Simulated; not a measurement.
## Calculated coordination and ⁷Li quadrupole coupling for Li4B7ClO12

Cell: a Materials Project structure (computed, not necessarily an observed phase), atoms as given.

```cif
data_Li4B7ClO12
_symmetry_space_group_name_H-M 'R3c:H'
_symmetry_Int_Tables_number 161
_cell_length_a 8.7489
_cell_length_b 8.7489
_cell_length_c 21.1351
_cell_angle_alpha 90.000
_cell_angle_beta 90.000
_cell_angle_gamma 120.000
loop_
_atom_site_label
_atom_site_type_symbol
_atom_site_symmetry_multiplicity
_atom_site_Wyckoff_symbol
_atom_site_fract_x
_atom_site_fract_y
_atom_site_fract_z
Li1 Li 18 b 0.1582 0.8419 0.3346
Li7 Li 6 a 0.0000 0.0000 0.6319
B9 B 6 a 0.0000 0.0000 0.4001
B10 B 18 b 0.8632 0.1336 0.5335
B17 B 18 b 0.8360 0.1685 0.4163
Cl Cl 6 a 0.0000 0.0000 0.2432
O25 O 18 b 0.9879 0.8365 0.3993
O28 O 18 b 0.9783 0.1890 0.5849
O29 O 18 b 0.9077 0.2376 0.4800
O30 O 18 b 0.7076 0.9754 0.5362
```

One atom of each set is listed; the run and its k-mesh use a cell of 48 atoms with edges of 8.67, 8.67, 8.67 Å.

The numbers come from a DFT calculation (r2SCAN, plane waves and PAW, scalar-relativistic, 500 eV cutoff, Γ-centred 3×3×3 k-points, Fermi–Dirac smearing 0.02 eV).

Q(⁷Li) = -40.10 mb.

**Question.** Rank these Li sites by |C_Q|, smallest first.
A. Li1: 4 O at 2.01–2.18 Å; also 4 O at 3.01–3.21 Å, 2 Cl at 3.08–3.09 Å
B. Li7: 3 O at 2.02 Å, 1 Cl at 2.35 Å; also 6 O at 2.65–3.18 Å

**Answer.** B (0.080 MHz, η = 0.00), A (0.232 MHz, η = 0.28).

An axis of threefold or higher order runs through Li7, so V_zz lies along it and η is zero. Like point charges on the first shell alone (each adding as 1/d³) would give the same order.

At this cell the principal stresses reach 5 GPa in size with r2SCAN, which can matter for small gradients. The largest force is 0.3 eV/Å, so the atoms aren't at the calculated equilibrium and relaxing them would move these values. With these PAW files V_zz is typically within 2 to 3 % of all-electron values, but misses above 10 % occur on Li.

Timing: the run behind this (48 atoms in its input) needed 3.4 min (wall time) on one thread of Arm Neoverse V1. Launch command: `dft run input.yaml --threads 1 --pin off --max-ram 2560MiB --backend cpu --events-out ev --progress --plain --runs-dir out`. The host was shared, so the time is rough. The program was a development build.
